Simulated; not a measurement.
Input:

Input:
```yaml
crystal:
  lattice:
    - [2.7400001704, 0.0, 0.0]
    - [-1.3700000852, 2.372909754, 0.0]
    - [0.0, 0.0, 4.32646]
  atoms:
    - { symbol: Os, position: [0.3333333333, 0.6666666667, 0.75] }
    - { symbol: Os, position: [0.6666666667, 0.3333333333, 0.25] }
kpoints:
  mp_grid: { grid: [14, 14, 8] }
basis: { xc_grid: 2 }
hamiltonian:
  xc: pbe
  pseudopotentials: { paw: { folder: ./paw }, kind: paw }
scf:
  occupations: { method: gaussian, width: 0.1 }
relax:
  f_tol: 0.02
  max_steps: 150
  cell: {}
output: { eigenvalues: true }
```

Output (shortened):

```
Pseudopotential: Os, paw, valence charge 16
Functional definition: PBE
Crystal: 2 atoms, lattice volume = 28.130 Å³
Basis set: ecut = 420 eV, 561 PW (Γ), exchange–correlation on 40×40×60 points (8 copies of the dense FFT grid, shifted against one another)
Bands: 20, of which v1, the nominal top of the filled ones, is band 16 counted from 1 (15 counted from 0)
Symmetry: 24 space group operations
Space group: P63/mmc (ITA 194), of the structure as read, at distance tolerance 3.0e-5 Å
k-points: 120 of 1568
SCF 1 converged in 6 iterations: F = -22771.831925 eV  dr2 = 3.35e-8
relax step   1: F+E_penalty+E_count = -22771.83192499 eV  Δ(F+E_penalty+E_count) = +0.000e0 eV  max|allowed force component| = 6.939e-17 eV/Å  Δτ_max = 0.0000 Å  P = +6.225 GPa  Ω = 28.130 Å³  (6 SCF iters, dr2 threshold 1.00e-7 eV, accepted)
Crystal: 2 atoms, lattice volume = 29.471 Å³
Basis set: ecut = 420 eV, 579 PW (Γ), exchange–correlation on 40×40×60 points (8 copies of the dense FFT grid, shifted against one another)
SCF 2 converged in 6 iterations: F = -22771.805081 eV  dr2 = 6.63e-12
relax step   2: F+E_penalty+E_count = -22771.80508139 eV  Δ(F+E_penalty+E_count) = +2.684e-2 eV  max|allowed force component| = 1.342e-16 eV/Å  Δτ_max = 0.0000 Å  P = -11.504 GPa  Ω = 29.471 Å³  energy of the carried Pulay correction = -1.033e-3 eV  (6 SCF …
Crystal: 2 atoms, lattice volume = 28.586 Å³
Basis set: ecut = 420 eV, 573 PW (Γ), exchange–correlation on 40×40×60 points (8 copies of the dense FFT grid, shifted against one another)
SCF 3 converged in 6 iterations: F = -22771.839812 eV  dr2 = 2.86e-12
relax step   3: F+E_penalty+E_count = -22771.83981157 eV  Δ(F+E_penalty+E_count) = -7.887e-3 eV  max|allowed force component| = 0.000e0 eV/Å  Δτ_max = 0.0000 Å  P = -0.366 GPa  Ω = 28.586 Å³  energy of the carried Pulay correction = -3.572e-4 eV  (6 SCF iters, accepted)
Crystal: 2 atoms, lattice volume = 28.560 Å³
SCF 4 converged in 6 iterations: F = -22771.839864 eV  dr2 = 6.27e-15
relax step   4: F+E_penalty+E_count = -22771.83986375 eV  Δ(F+E_penalty+E_count) = -5.218e-5 eV  max|allowed force component| = 8.327e-17 eV/Å  Δτ_max = 0.0000 Å  P = -0.010 GPa  Ω = 28.560 Å³  energy of the carried Pulay correction = -3.372e-4 eV  (6 SCF …
Crystal: 2 atoms, lattice volume = 28.560 Å³
SCF 5 converged in 9 iterations: F = -22771.840196 eV  dr2 = 2.99e-19
relax step   5: F+E_penalty+E_count = -22771.84019563 eV  Δ(F+E_penalty+E_count) = -3.319e-4 eV  max|allowed force component| = 7.864e-17 eV/Å  Δτ_max = 0.0000 Å  P = -0.019 GPa  Ω = 28.560 Å³  stress off target by 2.08e-2 GPa  SCF on the basis re-selected at …
SCF converged after 9 iterations
Stability not checked: this state was not tested for a lower state beside it, because too few of the mixer's solves of this state at the end of the SCF gave a …
Free energy (F): -22771.840196 eV
Harris-Foulkes:  -22771.840196 eV  (|F-HF|=3.64e-12)
Internal energy: -22771.831139 eV  (E = F + TS)
E sigma→0 (E₀):  -22771.835667 eV
Entropy (-TS):   -0.009057 eV (-4.529 meV/atom)
Fermi energy:    25.402560 eV
--- Per-component energies (eV) ---
  E_band       = -148.461958
  E_kinetic    = 982.694530
  E_local      = -1862.695863  (includes V_loc(G=0)·N_el)
  E_nonlocal   = 391.856482
  E_hartree    = 665.495002
  E_xc         = -467.525226
  E_vxc        = -492.196876  (∫ρ·V_xc dr)
  E_paw        = -18094.085908  (= ΣΔE_a)
  E_vpaw       = -499.111111  (= ΣTr[D̂ρ^β])
  E_aug_tail   = 0.000877  (compensation charges beyond the density's cutoff)
  E_ewald      = -4387.571032
  E_smearing   = -0.009057  (= −TS)
  E_closure    =  0.000000  (closes the sum)
  Σ components = -22771.840196   (vs F -22771.840196, Δ=0.00e0)
--- Forces (eV/Å), atoms counted from 1 ---
  atom   1  Os     0.00000000     0.00000000     0.00000000
  atom   2  Os     0.00000000     0.00000000     0.00000000
  max |Σ_I F_I| component: 9.25e-18 eV/Å
--- Stress (GPa, compression-positive) ---
       -0.020764       0.000000       0.000000
        0.000000      -0.020764       0.000000
        0.000000       0.000000      -0.014444
  P = ⅓ Tr σ = -0.0187 GPa (-0.187 kbar)
--- Band table (eV; the first three rows and the last of 120) ---
  k-point 0: bands = ["-61.2554", "-61.1486", "-21.1753", "-20.3006", "-20.3006", "-20.1316", "-20.1316", "-20.0788", "14.5950", "17.7614", "22.4045", "22.4045", "22.6791", "23.2269", "23.2269", "23.8364", "23.8364", "25.4064", "27.0179", "27.0179"]
  k-point 1: bands = ["-61.2513", "-61.1527", "-21.1358", "-20.2942", "-20.2942", "-20.1381", "-20.1381", "-20.1230", "14.7873", "17.7840", "22.2876", "22.2876", "22.5678", "23.1019", "23.1019", "24.1237", "24.1237", "24.7872", "27.0417", "27.0417"]
  k-point 2: bands = ["-61.2398", "-61.1643", "-21.0225", "-20.2760", "-20.2760", "-20.2478", "-20.1565", "-20.1565", "15.3366", "17.7939", "22.1266", "22.1266", "22.2830", "22.8019", "22.8019", "23.5079", "24.7712", "24.7712", "27.0148", "27.0148"]
  k-point 119: bands = ["-61.1439", "-61.1439", "-20.9589", "-20.9589", "-20.6804", "-20.6804", "-20.2741", "-20.2741", "19.5404", "19.5404", "20.6479", "20.6479", "22.0036", "22.0036", "24.0908", "24.0908", "27.0129", "27.0129", "33.0565", "33.0565"]
--- Relaxed structure (4 steps of the walk, 3 accepted, 1 SCFs on fresh bases) ---
  F+E_penalty+E_count = -22771.84019563 eV   max|allowed force component| = 7.864e-17 eV/Å   (the final SCF, on the basis selected at the relaxed cell)
  cell:  # Å, volume = 28.5602 Å³
    - [2.7554013073840022, 0.0, 0.0]
    - [-1.3777006536920011, 2.386247529815401, 0.0]
    - [0.0, 0.0, 4.343712822349943]
  atoms:
    - { symbol: Os, position: [0.33333333333333326, 0.6666666666666665, 0.7499999999999999] }
    - { symbol: Os, position: [0.6666666666666665, 0.33333333333333326, 0.24999999999999997] }
```

Cost: very roughly 15 core-seconds on shared cores.

Space group P6_3/mmc (hcp (Mg type)). The PBE relaxation kept the symmetry of its start. No spin polarisation was allowed. Scalar-relativistic: spin–orbit coupling is off unless named, which matters more the heavier the elements.

Potentials: the earlier of the program's two PAW sets.

The program is a plane-wave DFT code.
